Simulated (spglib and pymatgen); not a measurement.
This cell was written in a non-standard basis with a shifted origin.

```
ZnSnO3
1.0
    2.67545    -1.54467     9.48297
    0.00000     0.00000    14.22445
   -2.67545    -1.54467    -4.74148
O Sn Zn
6 2 2
Cartesian
  0.52241  -2.67426  15.03150
  1.48536  -1.12959  12.66076
  1.57731  -1.41206  17.40224
 -2.24500  -1.41206  10.29002
  1.28670  -1.35046   7.91928
 -1.95439  -1.35046   0.80705
 -0.33384  -1.29737   6.53078
 -0.33384  -1.29737  13.64300
 -0.33384  -1.29737   9.62844
 -0.33384  -1.29737   2.51621
```

### Question
Reduce this cell to its standard setting and name the space group.

### Answer
Trigonal, point group 3m, Pearson symbol hR10; the primitive cell holds 10 atoms. Sites, in one of the equivalent choices of origin:

Space group R3c, hexagonal axes (No. 161); a = b = 5.3509 Å, c = 14.2244 Å, α = β = 90.00°, γ = 120.00°

```
atom  site  symmetry       x       y       z
----  ----  --------  ------  ------  ------
Zn      6a        3.  0.0000  0.0000  0.2841
Sn      6a        3.  0.0000  0.0000  0.0018
O      18b         1  0.3695  0.0247  0.2376
```

The structure is the DFT-relaxed one (GGA, GGA+U or r2SCAN) of Materials Project entry mp-13334. Analysis: spglib and pymatgen, 0.01 Å.
